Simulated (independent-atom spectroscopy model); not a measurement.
## Ion backscattering of LaAgO₂

Material: LaAgO₂, density 5.979 g/cm³ (from a DFT-relaxed cell). Calculated for a thin film: kinematic factor at the mean atomic weight, Rutherford cross section in the laboratory frame with L'Ecuyer screening, area = atoms × cross section. Energy loss, isotope splitting and nuclear resonances are left out, resolution is ideal, and atoms about as light as the ion give no peak.

Conditions: 2 MeV ⁴He ions, scattering angle 170°.

```
energy (keV)  assignment  relative intensity  kinematic factor  cross section (b/sr)
         725           O                 3.5            0.3625                0.0741
        1726          Ag                68.1            0.8630                  2.87
        1784          La               100.0            0.8919                  4.22
```
